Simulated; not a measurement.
TiAl in space group P-6m2 (No. 187; Ti on 1a, Al on 1d), a = 2.8493 Å, b = 2.8493 Å, c = 4.6165 Å, α = 90.00°, β = 90.00°, γ = 120.00°.

Relaxed with PBEsol.

Question: Which orbitals make up the states near the Fermi level in PBEsol (plane waves, PAW)?

Answer: Within 0.5 eV of the Fermi level: Ti 3d 70 %, Al 3p 18 %. Projections are on Löwdin-orthogonalised atomic valence shells; empty p or d shells of many metals are not among them.

Question: Tabulate the density of states.

Answer: States/eV per cell of 2 atoms, in 0.25 eV bins, energy from the Fermi level.

```tsv
E (eV)	total	Ti 3d	Al 3p	Al 3s
-7.85	0.32	0.01	0.09	0.16
-7.60	0.32	0.01	0.11	0.14
-7.35	0.32	0.01	0.12	0.13
-7.10	0.32	0.02	0.13	0.13
-6.85	0.33	0.02	0.14	0.12
-6.60	0.33	0.02	0.15	0.12
-6.35	0.33	0.02	0.15	0.11
-6.10	0.34	0.03	0.16	0.11
-5.85	0.34	0.03	0.16	0.11
-5.60	0.34	0.04	0.17	0.11
-5.35	0.35	0.04	0.17	0.11
-5.10	0.40	0.05	0.19	0.11
-4.85	0.43	0.05	0.21	0.11
-4.60	0.46	0.06	0.22	0.11
-4.35	0.50	0.07	0.24	0.11
-4.10	0.54	0.09	0.26	0.12
-3.85	0.64	0.13	0.29	0.13
-3.60	0.64	0.14	0.29	0.12
-3.35	0.54	0.11	0.26	0.08
-3.10	0.51	0.10	0.24	0.07
-2.85	0.66	0.15	0.29	0.10
-2.60	0.80	0.21	0.34	0.12
-2.35	1.06	0.34	0.43	0.13
-2.10	1.33	0.54	0.49	0.12
-1.85	1.38	0.62	0.52	0.10
-1.60	1.47	0.76	0.52	0.09
-1.35	1.26	0.75	0.37	0.06
-1.10	1.62	1.04	0.41	0.07
-0.85	2.40	1.66	0.49	0.10
-0.60	2.22	1.55	0.43	0.09
-0.35	2.18	1.48	0.44	0.09
-0.10	2.93	1.97	0.55	0.11
0.15	1.89	1.34	0.32	0.06
0.40	1.27	1.01	0.16	0.03
0.65	1.04	0.92	0.07	0.01
0.90	1.04	0.93	0.07	0.01
1.15	1.73	1.51	0.09	0.02
1.40	1.71	1.48	0.11	0.02
1.65	1.73	1.51	0.13	0.02
1.90	2.08	1.85	0.15	0.02
2.15	2.55	2.27	0.18	0.02
2.40	2.34	2.00	0.22	0.03
2.65	2.71	2.31	0.24	0.05
2.90	1.73	1.34	0.24	0.05
3.15	2.07	1.37	0.38	0.19
3.40	1.91	1.21	0.34	0.23
3.65	1.17	0.72	0.22	0.14
3.90	1.07	0.64	0.19	0.14
4.15	1.35	0.70	0.25	0.20
4.40	1.84	0.78	0.45	0.25
4.65	1.61	0.62	0.49	0.19
```

The workflow started from a Materials Project entry (that database holds measured and hypothetical structures alike); the Crystallography Open Database copy checked does not list it. With Ti and Al taken as one species the cell has the higher symmetry P6_3/mmc, so it may be an ordered model of a mixed-site phase. It is not the phase usual at ambient conditions (space group No. 123). The PBEsol relaxation kept the symmetry of its start; whether a distortion lowers the energy is not shown. The run is not spin-polarised. Axis ratios of metals converge slowly with the k-mesh, so a and c are less sure than the volume.

Potentials: the earlier of the program's two PAW sets. The files were generated under PBE; for other functionals the program regenerates the frozen cores, and for LDA and PBEsol the local potential too.
